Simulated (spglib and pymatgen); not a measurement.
Simulated powder pattern, Cu Kα, λ = 1.54184 Å (kinematic, ideal powder, no thermal factors, no anomalous dispersion; the 14 strongest lines at most, above 1 %, up to 2θ = 90°):

```csv
2θ (°),I/Imax (%)
13.02,13
15.04,4.4
21.33,5.1
25.07,5.2
26.21,100
30.35,82
43.46,60
51.46,45
53.93,21
63.14,9.7
69.58,18
71.66,27
79.77,20
85.71,14
```

Question: Pick the candidate that matches the pattern.
(A) CsSnI3, Pm-3m (No. 221), a = b = c = 6.2862 Å, α = β = γ = 90.00°
(B) CsSnBr3, Pm-3m (No. 221), a = b = c = 5.8390 Å, α = β = γ = 90.00°
(C) Cs2SnI6, Fm-3m (No. 225), a = b = c = 11.7795 Å, α = β = γ = 90.00°

Answer: C, Cs2SnI6, Fm-3m (No. 225), a = b = c = 11.7795 Å, α = β = γ = 90.00°

Other candidates: CsSnI3, DFT-relaxed, Materials Project mp-614013; CsSnBr3, DFT-relaxed, Materials Project mp-27214.

The structure is the DFT-relaxed one (GGA, GGA+U or r2SCAN) of Materials Project entry mp-27636. Analysis: spglib and pymatgen, 0.01 Å.
